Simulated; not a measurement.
Input and command of a calculation (plane waves; scalar-relativistic PAW potentials unless the input names others):

```yaml
crystal:
  lattice:
    - [0.0, 5.468658, 5.468658]
    - [5.468658, 0.0, 5.468658]
    - [5.468658, 5.468658, 0.0]
  atoms:
    - { symbol: Cs, position: [0.75, 0.75, 0.75] }
    - { symbol: Cs, position: [0.25, 0.25, 0.25] }
    - { symbol: Al, position: [0.0, 0.0, 0.0] }
    - { symbol: Ag, position: [0.5, 0.5, 0.5] }
    - { symbol: Br, position: [0.7617234945, 0.2291334945, 0.2382765055] }
    - { symbol: Br, position: [0.2291334945, 0.2382765055, 0.7708665055] }
    - { symbol: Br, position: [0.2382765055, 0.7708665055, 0.7617234945] }
    - { symbol: Br, position: [0.233705, 0.766295, 0.233705] }
    - { symbol: Br, position: [0.766295, 0.233705, 0.766295] }
    - { symbol: Br, position: [0.7708665055, 0.7617234945, 0.2291334945] }
basis:
  ecutwfc: 420
kpoints:
  mp_grid: { grid: [0, 4, 4] }
hamiltonian:
  xc: pbe
scf:
  occupations: { method: gaussian, width: 0.05 }
  max_iter: 75
output:
  forces: true
  eigenvalues: true
  stress: true
```

```bash
dft run input.yaml --threads 2 --pin off --max-ram 5120MiB --backend cpu --events-out ev --progress --plain --runs-dir out
```

Task: What is wrong with this input?

Result: The program refuses it, because of a mesh with a zero (kpoints.mp_grid.grid: [4, 4, 4] → [0, 4, 4]). With the sound run's settings it is accepted.

Abridged log:
```
Error: invalid value for `kpoints.mp_grid.grid`: each dimension must be in 1..=255
```